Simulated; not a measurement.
GeMo:
```
CELL_PARAMETERS angstrom
      2.97074     0.00000     0.00000
     -1.48537     2.57274     0.00000
      0.00000     0.00000    15.96445
ATOMIC_POSITIONS crystal
  Mo 0.33333 0.66667 0.12693
  Mo 0.66667 0.33333 0.62693
  Mo 0.66667 0.33333 0.87307
  Mo 0.33333 0.66667 0.37307
  Ge 0.00000 0.00000 0.00000
  Ge 0.00000 0.00000 0.50000
  Ge 0.33333 0.66667 0.75000
  Ge 0.66667 0.33333 0.25000
```

Relaxed with HSE06. Special points in fractions of this cell's reciprocal vectors: Γ (0.000, 0.000, 0.000); M (0.500, 0.000, 0.000); K (0.333, 0.333, 0.000); A (0.000, 0.000, 0.500); L (0.500, 0.000, 0.500); H (0.333, 0.333, 0.500).

Task: List the band energies nearest the Fermi level at these points for the unnamed program at the HSE06 level (PAW).

Result: In eV from the Fermi level; about four levels below and three above (degenerate sets whole), none deeper than 8.9 eV; points with the same levels are listed once.

```
k                    below                above
-  -----------------------  -------------------
Γ  -1.11 -1.11 -0.95 -0.95  1.04 1.04 1.07 1.07
M  -1.44 -0.81 -0.62 -0.27       0.45 1.08 2.07
K  -0.88 -0.88 -0.24 -0.24  0.91 2.01 2.41 2.41
A  -1.00 -1.00 -1.00 -1.00  1.05 1.05 1.05 1.05
L  -2.06 -2.06 -1.26 -1.26  0.02 0.02 0.26 0.26
H  -1.92 -1.92 -0.98 -0.98  0.00 0.00 1.26 1.26
```

Space group P6_3/mmc. The cell is a constructed one: a structure type filled with these elements; neither database checked (COD, Materials Project) lists it. Whether it is the stable phase at ambient conditions was not checked. Symmetry was held in the HSE06 relaxation; whether a distortion lowers the energy is not shown. No spin polarisation was allowed. The hybrid run found no gap, on a coarse k-mesh. Spin–orbit coupling is left out wherever it is not named.

Potentials: the later of the program's two PAW sets.
